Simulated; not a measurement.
Hf3N4:
```
CELL_PARAMETERS angstrom
     -3.29828     3.29828     3.29828
      3.29828    -3.29828     3.29828
      3.29828     3.29828    -3.29828
ATOMIC_POSITIONS crystal
  Hf 0.25000 0.62500 0.37500
  Hf 0.37500 0.25000 0.62500
  Hf 0.75000 0.87500 0.12500
  Hf 0.12500 0.75000 0.87500
  Hf 0.62500 0.37500 0.25000
  Hf 0.87500 0.12500 0.75000
  N  0.14127 0.14127 0.14127
  N  0.85873 0.50000 0.00000
  N  0.50000 0.00000 0.35873
  N  0.00000 0.85873 0.50000
  N  0.35873 0.50000 0.00000
  N  0.64127 0.64127 0.64127
  N  0.00000 0.35873 0.50000
  N  0.50000 0.00000 0.85873
```

Relaxed with LDA. Special points in fractions of this cell's reciprocal vectors: Γ (0.000, 0.000, 0.000); H (0.500, -0.500, 0.500); N (0.000, 0.000, 0.500); P (0.250, 0.250, 0.250).

**Question.** List the band energies nearest the valence-band maximum at these points for LDA in a plane-wave PAW code.

**Answer.** In eV from the valence-band maximum; about four levels below and three above (degenerate sets whole), none deeper than 8.9 eV; points with the same levels are listed once.

```csv
k,below,above
Γ,-1.35 -1.35 -1.35 0.00 0.00 0.00,1.01 1.01 1.73 1.73 1.73
H,-0.41 -0.41 -0.41 -0.41,3.73 3.73 3.73 3.73 3.73 3.73
N,-1.72 -1.72 -0.71 -0.71,2.49 2.49 2.79 2.79
P,-1.77 -1.77 -1.77 -1.77 -1.41 -1.41,2.80 2.80 3.26 3.26 3.26 3.26
```

Space group I-43d. Symmetry was held in the LDA relaxation. No spin polarisation was allowed. Spin–orbit coupling is left out wherever it is not named.

Potentials: the later of the program's two PAW sets.
